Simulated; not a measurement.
CeP:
```cif
data_CeP
_chemical_formula_sum 'Ce1 P1'
_space_group_name_H-M_alt 'P 1'
_space_group_IT_number 1
_cell_length_a 4.19111
_cell_length_b 4.19111
_cell_length_c 4.19111
_cell_angle_alpha 60.000
_cell_angle_beta 60.000
_cell_angle_gamma 60.000
loop_
_space_group_symop_operation_xyz
  'x, y, z'
loop_
_atom_site_label
_atom_site_type_symbol
_atom_site_fract_x
_atom_site_fract_y
_atom_site_fract_z
_atom_site_occupancy
Ce1 Ce 0.00000 0.00000 0.00000 1
P1 P 0.50000 0.50000 0.50000 1
```
Starting moments (μB, in the order of the atoms Ce P): 1.0 0.0.

Relaxed with r²SCAN.

### Question
Tabulate the valence density and the electron localisation function along the shortest Ce–P contact (2.96 Å), DFT-r²SCAN with PAW potentials.

### Answer


```tsv
distance from Ce (Å)	density (e/Å³)	ELF
0.30	-0.51	0.24
0.44	1.73	0.69
0.59	2.43	0.86
0.74	2.00	0.89
0.89	1.27	0.85
1.04	0.73	0.70
1.19	0.42	0.42
1.33	0.29	0.23
1.48	0.25	0.26
1.63	0.28	0.48
1.78	0.34	0.70
1.93	0.46	0.81
2.07	0.59	0.84
2.22	0.70	0.80
2.37	0.67	0.61
2.52	0.48	0.20
2.67	0.23	0.00
```

The density is the valence pseudo-density with augmentation charge, so density and ELF within about 1 Å of a nucleus are not all-electron values.

Space group Fm-3m (rock salt). The workflow started from an entry of the Crystallography Open Database (COD). Whether it is the stable phase at ambient conditions was not checked. Symmetry was held in the r²SCAN relaxation; whether a distortion lowers the energy is not shown. Magnetic state: ferromagnetic, chosen from 3 collinear starts compared on coarse meshes (ties went to the first, and starts can fall back to one state), not a proven ground state. Caveat: open 4f shells can settle in a state that is not the lowest. Other orbital occupations within this spin state were not tried. No Hubbard U is applied. Scalar-relativistic: spin–orbit coupling is off unless named, which matters more the heavier the elements.

Potentials: the later of the program's two PAW sets.
